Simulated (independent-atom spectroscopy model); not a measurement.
# Neutron scattering length density of ThB₄Mo

Material: ThB₄Mo, density 9.049 g/cm³ (from a cell in the Crystallography Open Database). Calculated from tabulated bound coherent scattering lengths (real part) and cross sections, with absorption scaled as 1/v; nuclear scattering only.

Input settings:

```yaml
task: "neutron"
elements: ["Th", "B", "Mo"]
counts: [1, 4, 1]
density: 9.049   # g/cm^3
wavelength: 0.5   # A
hydrogen: "none present"
```

Wavelength 0.5 Å.

| Property | Result |
| --- | --- |
| Scattering length density | 5.61 × 10⁻⁶ Å⁻² |
| Absorption coefficient | 12.6 cm⁻¹ |
| Incoherent coefficient | 0.100 cm⁻¹ |
| N × coherent cross section (no crystal structure) | 0.487 cm⁻¹ |
| 1/e length, absorption and incoherent | 0.790 mm |
| X-ray scattering length density at Cu Kα (rₑNΣf₁, Henke) | 61.5 × 10⁻⁶ Å⁻² |
